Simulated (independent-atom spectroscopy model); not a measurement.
**Na₃MgPCO₇: photoelectron survey**

Material: Na₃MgPCO₇, density 2.788 g/cm³ (from a DFT-relaxed cell). Simulated survey. Each area is atoms × Dirac-Hartree-Slater cross section × dipole angular factor (unpolarised light) × TPP-2M mean free path, with flat transmission and tabulated elemental binding energies, so there are no chemical shifts. The TPP-2M gap parameter is set to 0, which shortens the paths if the solid is an insulator. The tabulated P 2p energy lies about 5 eV above that of elemental phosphorus, near the values of phosphates. At this photon energy non-dipole terms are ignored and TPP-2M is extrapolated. Listed are full shells bound by more than 14 eV, with kinetic energy above 150 eV and area above 1 % of the strongest (a doublet is listed only if both partners pass the cuts on binding and kinetic energy, and then whole if its stronger partner passes 1 %); Auger lines and the 2s levels of N, O and F are left out, and shallow levels are bands in real solids.

Conditions: photon energy 5414.7 eV, 54.7° between source and analyser.

| binding energy (eV) | assignment | relative intensity |
| --- | --- | --- |
| 63.5 | Na 2s | 6.6 |
| 88.6 | Mg 2s | 3.2 |
| 135.3 | P 2p3/2 | 1.5 |
| 136.2 | P 2p1/2 | 0.78 |
| 189.3 | P 2s | 7.8 |
| 284.2 | C 1s | 3.1 |
| 532.0 | O 1s | 70.8 |
| 1070.8 | Na 1s | 100.0 |
| 1303.0 | Mg 1s | 44.7 |
| 2145.5 | P 1s | 85.0 |

Question: How do the shares of the listed intensity compare with the atomic fractions?

Answer: Na: 32.9 % of the intensity, 23.1 % of the atoms; P: 29.4 % of the intensity, 7.7 % of the atoms; O: 21.9 % of the intensity, 53.8 % of the atoms; Mg: 14.8 % of the intensity, 7.7 % of the atoms; C: 1.0 % of the intensity, 7.7 % of the atoms. Subshell cross sections and mean free paths differ from peak to peak.
